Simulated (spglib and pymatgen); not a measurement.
This cell was written in a non-standard basis with a shifted origin.

```
CELL_PARAMETERS angstrom
      0.47739    -4.09943    -4.80369
     -4.10226     3.46128    -3.36151
      2.43290     1.70509    -1.21332
ATOMIC_POSITIONS crystal
  O  0.35739 0.20057 0.17644
  O  0.16565 0.89231 0.67644
  O  0.66565 0.00883 0.67644
  O  0.16565 0.50883 0.67644
  O  0.85739 0.70057 0.17644
  O  0.97391 0.20057 0.17644
  O  0.47391 0.70057 0.17644
  O  0.66565 0.39231 0.67644
  Os 0.16565 0.20057 0.67644
  Os 0.66565 0.70057 0.67644
  Os 0.16565 0.70057 0.17644
  Os 0.66565 0.20057 0.17644
```

Q: Find the space group, the conventional cell and the occupied Wyckoff positions.

A: Tetragonal, point group 4/mmm, Pearson symbol tP6, rutile structure; the primitive cell holds 6 atoms. Sites, in one of the equivalent choices of origin:

Space group P4₂/mnm (No. 136); a = 4.4782 Å, b = 4.4782 Å, c = 3.2091 Å, α = 90.00°, β = 90.00°, γ = 90.00°

| atom | site | symmetry | x | y | z |
|---|---|---|---|---|---|
| Os | 2a | m.mm | 0.0000 | 0.0000 | 0.0000 |
| O | 4f | m.2m | 0.3083 | 0.3083 | 0.0000 |

Coordinates from mp-996 of the Materials Project (computed, not measured). Worked out with spglib and pymatgen to 0.01 Å.
